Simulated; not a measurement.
Theory: DFT PBE, scalar-relativistic, plane waves, PAW. Cutoff 420 eV, Γ-centred meshes of about 0.25 Å⁻¹ or finer for metals and 0.3 Å⁻¹ for insulators (2π included), Gaussian smearing. No spin polarisation.

A search for TaW2N4 relaxed 22 candidates briefly (structure types from databases with the species swapped and cells proposed by chemical analogy, of up to 14 atoms) and refined the best few, then tested the leader with random kicks and phonons.

The zero of energy is the elements' standard structures at the same level (N₂ as a molecule); no fitted shifts are applied.

Task: What is the best cell found for TaW2N4?

Result: Space group C2/m (No. 12), monoclinic, a = 6.107 Å, b = 5.935 Å, c = 5.162 Å, β = 126.0°. Ta has 6 N at 2.13–2.17 Å and 8 W at 2.92–3.05 Å; around W lie 6 N at 2.09–2.15 Å, 1 W at 2.68 Å, 4 Ta at 2.92–3.05 Å and 2 W at 3.07 Å; around N on a site of symmetry m lie 4 W at 2.13–2.15 Å and 1 Ta at 2.17 Å; around N on a site of symmetry -1 lie 2 W at 2.09 Å and 2 Ta at 2.13 Å. It came from a cell built on the sites of a database cell of Li2MnF4 (I4/mmm), after a further fall when its atoms were moved at random. Its energy over the elements is −0.46 eV/atom, and it has no gap on the mesh. Its phonons show no imaginary mode on the q points computed. With its atoms moved at random it came back.

```
Ta W N
1.0
     3.05360   -2.96727    0.00000
     3.05360    2.96727    0.00000
    -3.03114    0.00000    4.17816
Ta W N
1 2 4
Direct
  0.00000 0.00000 0.50000
  0.72602 0.27398 0.00000
  0.27398 0.72602 0.00000
  0.76100 0.76100 0.98233
  0.23900 0.23900 0.01767
  0.50000 0.00000 0.50000
  0.00000 0.50000 0.50000
```

It is the lowest that this search found, not a proven ground state; larger cells weren't tried, and a mixture of other phases may lie lower. These runs have no spin–orbit coupling, which can matter for Ta and W. The runs of the search kept here took about 190 CPU minutes on Intel(R) Xeon(R) Platinum 8259CL CPU @ 2.50GHz (Skylake/Cascade Lake), a shared host. Some candidate types were left out of the draw beforehand, so a known form may be missing.
